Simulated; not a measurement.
A starting guess for W3N:

```xyz
4
Lattice="0.0000 3.3809 3.3809 3.3809 0.0000 3.3809 3.3809 3.3809 0.0000" Properties=species:S:1:pos:R:3 pbc="T T T"
N      0.0000     0.0000     0.0000
W      3.3809     3.3809     3.3809
W      1.6905     1.6905     1.6905
W      5.0714     5.0714     5.0714
```

Question: What pressure does plane-wave PAW PBE find here?

Answer: -38.8 GPa.

Question: Cell and atoms are relaxed under the start's symmetry. What changes?

Answer: The volume shrinks by 25.1 % and the energy changes by -755 meV/atom; space group Fm-3m. Structure at the end of this first relaxation, on a coarse k-mesh:
```xyz
4
Lattice="0.0000 3.0700 3.0700 3.0700 0.0000 3.0700 3.0700 3.0700 0.0000" Properties=species:S:1:pos:R:3 pbc="T T T"
N      0.0000     0.0000     0.0000
W      3.0700     3.0700     3.0700
W      1.5350     1.5350     1.5350
W      4.6049     4.6049     4.6049
```

A made-up cell: these elements were put on the sites of a structure type; neither database checked (COD, Materials Project) lists it. Its standing as an ambient phase is unchecked. The cell was relaxed with PBE under the symmetry of its start; its stability against distortions is not shown here. No spin polarisation was allowed. Spin–orbit coupling is left out wherever it is not named.

Potentials: the earlier of the program's two PAW sets.
